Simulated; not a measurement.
LiCl (rock salt), relaxed with LDA (plane waves, PAW): a = b = c = 4.964 Å, α = β = γ = 90.00°.

| Quantity | Value |
|---|---|
| gap (eV) | 6.48 |
| ΔH_f (eV/atom) | -1.89 |
| B₀ by P(V) fit (GPa) | 40.8 |
| K_Hill (GPa) | 40.9 |
| G_Hill (GPa) | 27.5 |
| ε∞ | 3.18 |
| ε0 | 10.4 |
| highest Γ mode, no LO–TO term (cm⁻¹) | 228 |
| electron conductivity mass (mₑ) | 0.42 |
| Θ_D (K) | 459 |

Q: The same phase is relaxed and computed with PBE in the same code. What are the cell and these values now?

A: a = 5.1503 Å, b = 5.1503 Å, c = 5.1503 Å, α = 90.00°, β = 90.00°, γ = 90.00°.

* **gap (eV)**: 6.26
* **ΔH_f (eV/atom)**: -1.82
* **B₀ by P(V) fit (GPa)**: 31.8
* **K_Hill (GPa)**: 31.8
* **G_Hill (GPa)**: 20.3
* **ε∞**: 2.94
* **ε0**: 15.5
* **highest Γ mode, no LO–TO term (cm⁻¹)**: 167
* **electron conductivity mass (mₑ)**: 0.47
* **Θ_D (K)**: 402

All cells were relaxed under the symmetry of their starts (and spin orders); stability against distortions was not tested throughout.

Potentials: the later of the program's two PAW sets.

The program is a plane-wave DFT code.

Formation energies count from the lowest solids of the elements computed at the same level, not from gases.
